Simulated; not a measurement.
# Fields on a plane of hypothetical GaSb (rock salt)

```xyz
2
Lattice="0.0000 2.8994 2.8994 2.8994 0.0000 2.8994 2.8994 2.8994 0.0000" Properties=species:S:1:pos:R:3 pbc="T T T"
Sb     0.0000     0.0000     0.0000
Ga     2.8994     2.8994     2.8994
```

The slice is a {100} plane (indices of the conventional cell) through the point (0.000, 0.000, 0.000) (fractional), spanned by u = [100] and v = [0 1 -1] in vectors of this cell: u (4.10 Å) and v (4.10 Å, at 90° to u). It covers one period; positions are fractions (u, v).

Atoms on it: Sb at (0.00, 0.00); Ga at (0.50, 0.50).

The numbers are results of PBE (plane waves to 420 eV, PAW, scalar-relativistic), not measurements. k mesh 14×14×14. Near the nuclei the fields are pseudised (PAW); where an atom keeps semicore shells as valence, they peak there. GaSb was placed on the rocksalt prototype; in this space group it isn't among the measured cells at hand, so it is a hypothetical phase, unless it forms under other conditions; the measured ambient cells at hand have space group No. 216. GaSb was relaxed with its symmetry unable to fall. Spin-orbit coupling is left out, though Sb is heavy.

```
|xxxx :=+*#%#*=:...:=*#%#*+=: xxx|
|xxxx -++*#%#*=-:.:-=*#%#*++- xxx|
|xxx :=+*#%%#*=-:::-=*#%%#*+=: xx|
|   :-+**#%@%*+=---=+*%@%#**+-:  |
|::-=++*#%@@%*++===++*%@@%#*++=-:|
|==++**#%@@@%#*+++++*#%@@@%#**++=|
|+++**#%@@@%#*++===++*#%@@@%#**++|
|****#%@@@@%*+=======+*%@@@@%#***|
|###%%@@@@%*+=========+*%@@@@%%##|
|%%%%@@@%%*+====---====+*%%@@@%%%|
|####%%%#*+===--:::--===+*#%%%###|
|******#*+===-:.   .:-===+*#*****|
|====++*+===-:.xxxxx.:-===+*++===|
|::--=+++===-.xxxxxxx.-===+++=--:|
|..::-=+===-: xxxxxxx :-===+=-::.|
|...:-=+===-: xxxxxxx :-===+=-:..|
|..::-=+===-: xxxxxxx :-===+=-::.|
|::--=+++===-.xxxxxxx.-===+++=--:|
|====++*+===-:.xxxxx.:-===+*++===|
|******#*+===-:.   .:-===+*#*****|
|####%%%#*+===--:::--===+*#%%%###|
|%%%%@@@%%*+====---====+*%%@@@%%%|
|###%%@@@@%*+=========+*%@@@@%%##|
|****#%@@@@%*+=======+*%@@@@%#***|
|+++**#%@@@%#*++===++*#%@@@%#**++|
|==++**#%@@@%#*+++++*#%@@@%#**++=|
|::-=++*#%@@%*++===++*%@@%#*++=-:|
|   :-+**#%@%*+=---=+*%@%#**+-:  |
|xxx :=+*#%%#*=-:::-=*#%%#*+=: xx|
|xxxx -++*#%#*=-:.:-=*#%#*++- xxx|
|xxxx :=+*#%#*=:...:=*#%#*+=: xxx|
|xxxx :=+*#%#*=:...:=*#%#*+=: xxx|
```
Scale: ten equal steps from 0.06 (start of ' ') to 0.58 (end of '@'), in the order ' .:-=+*#%@'. Values: electron localisation function (ELF). The map has 32 points along u (one character each, u = 0 at the left) and 32 along v (v = 0 in the bottom row). Points within 0.5 Å of a nucleus are blanked (x), as the pseudised field means little there.

```
|%%##*+=-::..         ..::-=+*##%|
|%##*+=--::..         ..::--=+*##|
|##**+=--::..         ..::--=+**#|
|**++=--::....       ....::--=++*|
|++==--:::....       ....:::--==+|
|==---::::...............::::---=|
|----::::.................::::---|
|:::::::........:::........::::::|
|::::........:::::::::........:::|
|..........::::-----::::.........|
|..........::--=====--::.........|
|    .....::--=+++++=--::.....   |
|      ...::-=+*###*+=-::...     |
|      ...:-=+*#%%%#*+=-:...     |
|      ..::-=+#%@@@%#+=-::..     |
|      ..::-=+#%@@@%#+=-::..     |
|      ..::-=+#%@@@%#+=-::..     |
|      ...:-=+*#%%%#*+=-:...     |
|      ...::-=+*###*+=-::...     |
|    .....::--=+++++=--::.....   |
|..........::--=====--::.........|
|..........::::-----::::.........|
|::::........:::::::::........:::|
|:::::::........:::........::::::|
|----::::.................::::---|
|==---::::...............::::---=|
|++==--:::....       ....:::--==+|
|**++=--::....       ....::--=++*|
|##**+=--::..         ..::--=+**#|
|%##*+=--::..         ..::--=+*##|
|%%##*+=-::..         ..::-=+*##%|
|%%%#*+=-::..         ..::-=+*#%%|
```
Scale: ten equal steps from -1.09 (start of ' ') to 1.72 (end of '@'), in the order ' .:-=+*#%@'. Values: log₁₀ of the valence density in e/Å³. The map has 32 points along u (one character each, u = 0 at the left) and 32 along v (v = 0 in the bottom row). The scale is logarithmic, as a density can span decades between atoms and voids.

The density on the Sb–Ga line (2.90 Å) at its density minimum, 1.6 Å from Sb is 0.26 e/Å³. The ELF at that point is 0.51. ELF maximum in the middle third of the Sb–Ga line: 0.58, 1.4 Å from Sb.
